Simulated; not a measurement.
MnIr:
```
CELL_PARAMETERS angstrom
      3.77727     0.00000     0.00000
      0.00000     3.77727     0.00000
      0.00000     0.00000     3.60010
ATOMIC_POSITIONS crystal
  Mn 0.50000 0.50000 0.50000
  Ir 0.00000 0.50000 0.00000
  Mn 0.00000 0.00000 0.50000
  Ir 0.50000 0.00000 0.00000
```
The run is spin-polarised.

This is the PBEsol-relaxed structure.

**Question.** All from PBEsol (plane waves, PAW), unless another level is named. Estimate the magnetic order.

**Answer.** antiferromagnetic.

Space group P4/mmm. The workflow started from a Materials Project entry (that database holds measured and hypothetical structures alike); the Crystallography Open Database files this formula in space group No. 123, but the cells were not matched. Whether it is the stable phase at ambient conditions was not checked. Symmetry was held in the PBEsol relaxation, as lowered by the spin order; whether a distortion lowers the energy is not shown. Magnetic state: antiferromagnetic, chosen from 5 collinear starts compared on coarse meshes (ties went to the first, and starts can fall back to one state), not a proven ground state. Scalar-relativistic: spin–orbit coupling is off unless named, which matters more the heavier the elements.

Potentials: the later of the program's two PAW sets.
